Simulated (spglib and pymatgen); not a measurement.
Film: LiIn, Fd-3m, origin choice 1 (No. 227), a = b = c = 6.8150 Å, α = β = γ = 90.00°.

Substrate: Al2O3, R-3c, hexagonal axes (No. 167), a = b = 4.8050 Å, c = 13.1162 Å, α = β = 90.00°, γ = 120.00°; face (100).

Problem. Find a small coincidence cell for low-index faces of LiIn on Al2O3 (100), and its misfit.

Solution. One answer among several that fit: lattice matching after Zur and McGill, cells up to 250 Å², about 3 % in length and 1 % in angle, strain as put on the film; geometry alone, chemistry at the interface ignored.

| film face | film meshes | substrate meshes | area (Å²) | side 1 (Å) | side 2 (Å) | angle (°) | strain 1 (%) | strain 2 (%) |
|---|---|---|---|---|---|---|---|---|
| (001) | 8 | 3 | 189.1 | 4.81 | 39.35 | 90.0 | -0.3 | +2.1 |
| (110) | none | – | – | – | – | – | – | – |
| (111) | none | – | – | – | – | – | – | – |
| (211) | none | – | – | – | – | – | – | – |

Al2O3: Structure: Materials Project mp-1143, relaxed with DFT.

Structure: Materials Project mp-22460, relaxed with DFT. Worked out with spglib and pymatgen to 0.01 Å.
